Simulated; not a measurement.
Question: Each is relaxed and computed with an electronic-structure code at the PBEsol level (PAW). Which is the only metal?
A) InSb, P6_3mc (In on 2b, Sb on 2b, In on 2a, Sb on 2a)
B) MgIn2O4, I-4 (In on 2b, In on 2d, Mg on 2a, O on 8g)
C) MgInGaO4, R3m (Pearson symbol hR7)
D) AlZnInO4, R3m (Pearson symbol hR7)

Answer: A, InSb, P6_3mc (In on 2b, Sb on 2b, In on 2a, Sb on 2a). InSb: metal (a failure of PBEsol, which closes the small gap: real InSb, in its usual zincblende phase, is a narrow-gap semiconductor); MgIn2O4: gap 1.40 eV (indirect); AlZnInO4: gap 1.80 eV; MgInGaO4: gap 2.07 eV (indirect). Constructed cells (a structure type filled with these elements, in neither database checked): MgIn2O4, I-4 (In on 2b, In on 2d, Mg on 2a, O on 8g); AlZnInO4, R3m (Pearson symbol hR7); MgInGaO4, R3m (Pearson symbol hR7). Typed or built starts, not in the databases checked: InSb, P6_3mc (In on 2b, Sb on 2b, In on 2a, Sb on 2a). Not the usual ambient phase: InSb, P6_3mc (In on 2b, Sb on 2b, In on 2a, Sb on 2a). Unstable at this level: MgIn2O4, I-4 (In on 2b, In on 2d, Mg on 2a, O on 8g). All cells were relaxed under the symmetry of their starts (and spin orders); stability against distortions was not tested throughout. Scalar-relativistic: spin–orbit coupling is off unless named, which matters more the heavier the elements.

Potentials: the earlier of the program's two PAW sets. The files were generated under PBE; for other functionals the program regenerates the frozen cores, and for LDA and PBEsol the local potential too.
